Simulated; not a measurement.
Problem. Al₂Au (fluorite or antifluorite type, Fm-3m) is relaxed with DFT-LDA with PAW potentials. What lattice parameters of the conventional cell result?

Solution. a = 5.956 Å.

The cell was relaxed with LDA under the symmetry of its start; of distortions, only those at the zone centre were tested. Scalar-relativistic: spin–orbit coupling is off unless named, which matters more the heavier the elements.

Potentials: the later of the program's two PAW sets.
